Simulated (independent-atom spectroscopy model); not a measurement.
Model calculation of the refractive index n = 1 − δ + i β from Henke atomic scattering factors, independent atoms; the tables cover 30 eV to 30 keV.

The intended calculation: Li₂Ce₂Ge₃, density 5.817 g/cm³, photon energy 2984.3 eV.

**Question.** This was typed. What does the program do?

```yaml
formula: Li2Ce2Ge3
density: 5.817   # g/cm3
photon_energy: 12   # eV
```

**Answer.** It refuses the input: photon energy outside the tables. The typed 12 eV is below 30 eV. The sound input gives δ = 1.113e-04 and β = 1.895e-05.
